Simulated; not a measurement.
TaRu:
```xyz
2
Lattice="3.0562 0.0000 0.0000 0.0000 3.0562 0.0000 0.0000 0.0000 3.4240" Properties=species:S:1:pos:R:3 pbc="T T T"
Ta     1.5281     1.5281     1.7120
Ru     0.0000     0.0000     0.0000
```

Relaxed with PBE. Special points in fractions of this cell's reciprocal vectors: Γ (0.000, 0.000, 0.000); X (0.000, 0.500, 0.000); M (0.500, 0.500, 0.000); Z (0.000, 0.000, 0.500); R (0.000, 0.500, 0.500); A (0.500, 0.500, 0.500).

Q: List the band energies nearest the Fermi level at these points for PBE (plane waves, PAW).

A: In eV from the Fermi level; about four levels below and three above (degenerate sets whole), none deeper than 8.9 eV; points with the same levels are listed once.

| k | below | above |
|---|---|---|
| Γ | -5.49 -2.29 -2.29 -1.40 | 0.41 1.82 4.29 |
| X | -1.96 -1.92 -1.15 -0.69 | 0.54 1.72 2.45 |
| M | -5.91 -5.74 -4.48 -4.48 | 0.33 1.21 1.40 1.40 |
| Z | -1.73 -1.73 -0.76 0.00 | 0.89 0.89 2.94 |
| R | -5.61 -3.33 -3.30 -0.86 | 0.54 0.62 0.62 |
| A | -3.16 -2.48 -2.48 -0.33 | 0.37 3.66 5.16 |

Space group P4/mmm (L1₀ or tetragonal B2). The first step of the workflow began from a Materials Project structure, measured or hypothetical; the Crystallography Open Database files this formula in space group No. 123, but the cells were not matched. Its standing as an ambient phase is unchecked. The cell was relaxed with PBE under the symmetry of its start; of distortions, only those at the zone centre were tested. The run is not spin-polarised. Scalar-relativistic: spin–orbit coupling is off unless named, which matters more the heavier the elements.

Potentials: the later of the program's two PAW sets.
